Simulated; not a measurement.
AgI:
```yaml
crystal:
  lattice:
    - [4.65065, 0.00000, 0.00000]
    - [-2.32532, 4.02758, 0.00000]
    - [0.00000, 0.00000, 7.59731]
  atoms:
    - { symbol: I, position: [0.33333, 0.66667, 0.00255] }
    - { symbol: I, position: [0.66667, 0.33333, 0.50255] }
    - { symbol: Ag, position: [0.33333, 0.66667, 0.62745] }
    - { symbol: Ag, position: [0.66667, 0.33333, 0.12745] }
```

x, y and z are the axes in which the lattice vectors are written.

Q: Give the proper piezoelectric stress tensor with relaxed ions from the unnamed program at the r²SCAN level (PAW).

A: In C/m², rows x, y, z, Voigt columns; mesh uncertainty up to 0.00.
```
 0.00   0.00   0.00   0.00  -0.11   0.00
 0.00   0.00   0.00  -0.11   0.00   0.00
-0.13  -0.13   0.23   0.00   0.00   0.00
```

The elastic tensor of the same run (GPa):

```
      1     2     3    4    5    6
-  ----  ----  ----  ---  ---  ---
1  35.5  26.4  24.1  0.0  0.0  0.0
2  26.4  35.5  24.1  0.0  0.0  0.0
3  24.1  24.1  40.3  0.0  0.0  0.0
4   0.0   0.0   0.0  4.2  0.0  0.0
5   0.0   0.0   0.0  0.0  4.2  0.0
6   0.0   0.0   0.0  0.0  0.0  4.5
```

Q: Convert to strain constants d = e·S.

A: In pC/N:
```
  0.0    0.0    0.0    0.0  -26.9    0.0
  0.0    0.0    0.0  -26.9    0.0    0.0
 -8.0   -8.0   15.4    0.0    0.0    0.0
```

Space group P6_3mc (wurtzite). The r²SCAN relaxation kept the symmetry of its start; of distortions, only those at the zone centre were tested. The run is not spin-polarised. Spin–orbit coupling is left out wherever it is not named.

Potentials: the later of the program's two PAW sets.
